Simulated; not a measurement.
TiPbO$_{3}$:
```cif
data_O3PbTi
_chemical_formula_sum 'Ti1 Pb1 O3'
_space_group_name_H-M_alt 'P4mm'
_space_group_IT_number 99
_space_group_name_Hall 'P 4 -2'
_cell_length_a 3.84208
_cell_length_b 3.84208
_cell_length_c 4.48584
_cell_angle_alpha 90.000
_cell_angle_beta 90.000
_cell_angle_gamma 90.000
loop_
_atom_site_label
_atom_site_type_symbol
_atom_site_symmetry_multiplicity
_atom_site_Wyckoff_symbol
_atom_site_fract_x
_atom_site_fract_y
_atom_site_fract_z
_atom_site_occupancy
Ti1 Ti 1 b 0.50000 0.50000 0.47500 1
Pb1 Pb 1 a 0.00000 0.00000 0.02357 1
O1 O 1 b 0.50000 0.50000 0.86316 1
O2 O 2 c 0.00000 0.50000 0.37213 1
```

Relaxed with r²SCAN. r²SCAN in a plane-wave PAW code gives a gap of 2.15 eV.

Problem. What gap does HSE06 give on the same cell (PAW)?

Solution. 3.06 eV, 0.91 eV more. The hybrid was solved on a coarser mesh and at special points; its gap is the smallest among all of these.

Cost on shared cores: the r²SCAN run (SCF on a 7×7×6 mesh, then bands and DOS) roughly 90 core-seconds, the HSE06 run (SCF on 4×4×4, then a few points) roughly 70 core-seconds; the tasks are unlike.

Its axis ratio c/a = 1.17 departs by over 6 % from that of the usual cell of this phase: another minimum, or an error of the functional. The cell was relaxed with r²SCAN under the symmetry of its start; whether a distortion lowers the energy is not shown. No spin polarisation was allowed. Scalar-relativistic: spin–orbit coupling is off unless named, which matters more the heavier the elements.

Potentials: the later of the program's two PAW sets.
